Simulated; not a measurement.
A starting guess for K:

```yaml
crystal:
  lattice:
    - [-2.61500, 2.61500, 2.61500]
    - [2.61500, -2.61500, 2.61500]
    - [2.61500, 2.61500, -2.61500]
  atoms:
    - { symbol: K, position: [0.00000, 0.00000, 0.00000] }
```

Task: What pressure does DFT-r²SCAN+D4 with PAW potentials find here?

Result: 0.2 GPa.

Task: Cell and atoms are relaxed under the start's symmetry. What changes?

Result: The volume grows by 5.1 % and the energy changes by -2 meV/atom; space group Im-3m. Structure at the end of this first relaxation, on a coarse k-mesh:
```yaml
crystal:
  lattice:
    - [-2.65885, 2.65885, 2.65885]
    - [2.65885, -2.65885, 2.65885]
    - [2.65885, 2.65885, -2.65885]
  atoms:
    - { symbol: K, position: [0.00000, 0.00000, 0.00000] }
```

The r²SCAN+D4 relaxation kept the symmetry of its start. The pairwise dispersion correction was not fitted to metals.

Potentials: the earlier of the program's two PAW sets. The files were generated under PBE; for other functionals the program regenerates the frozen cores, and for LDA and PBEsol the local potential too.
